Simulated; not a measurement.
TlCl:
```
CELL_PARAMETERS angstrom
      3.93134     0.00000     0.00000
      0.00000     3.93134     0.00000
      0.00000     0.00000     3.93134
ATOMIC_POSITIONS crystal
  Tl 0.00000 0.00000 0.00000
  Cl 0.50000 0.50000 0.50000
```

Relaxed with r²SCAN+D4. Special points in fractions of this cell's reciprocal vectors: Γ (0.000, 0.000, 0.000); X (0.000, 0.500, 0.000); M (0.500, 0.500, 0.000); R (0.500, 0.500, 0.500).

### Question
List the band energies nearest the valence-band maximum at these points for plane-wave PAW r²SCAN+D4.

### Answer
In eV from the valence-band maximum; about four levels below and three above (degenerate sets whole), none deeper than 8.9 eV; points with the same levels are listed once.

```
k                    below           above
-  -----------------------  --------------
Γ  -4.33 -1.26 -1.26 -1.26  8.06 8.06 8.06
X   -5.06 -0.90 -0.90 0.00  2.67 7.00 7.00
M  -3.22 -2.55 -2.55 -0.85  5.23 5.23 8.66
R  -2.19 -1.75 -1.75 -1.75  3.17 3.17 3.17
```

Space group Pm-3m (CsCl type). The r²SCAN+D4 relaxation kept the symmetry of its start; phonons on a q-mesh show weakly imaginary modes. Spin–orbit coupling is left out wherever it is not named.

Potentials: the later of the program's two PAW sets.
